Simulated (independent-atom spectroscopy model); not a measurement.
Angle-resolved photoemission from 12 nm HfN on Al₂O₃

Calculated: angle-resolved photoelectron peak ratio of a uniform film on a substrate, with effective attenuation lengths from TPP-2M inelastic mean free paths (nominal band gaps) corrected for elastic scattering by the single-scattering albedo, Dirac-Hartree-Slater cross sections, magic-angle geometry in the dipole approximation. Angles are from the surface normal. Film HfN (12.46 g/cm³) on Al₂O₃ (3.95 g/cm³), photon energy 9251.7 eV, peaks Hf 3p3/2 (film) and Al 1s (substrate).

Attenuation lengths: 6.86 nm for the film peak in the film, 7.33 nm for the substrate peak in the film and 12.7 nm in the substrate.

The ratio is R = R∞·[1 − exp(−d/(L_f cos θ))]/exp(−d/(L_s cos θ)), with L_f and L_s the first two lengths and R∞ = 2.674 the ratio of the bulk signals, which holds the third.

| emission angle (°) | film/substrate ratio |
| --- | --- |
| 0 | 11.4 |
| 10 | 11.7 |
| 20 | 12.9 |
| 30 | 15.4 |
| 40 | 20.4 |
| 45 | 24.8 |
| 50 | 31.9 |
| 55 | 44.3 |
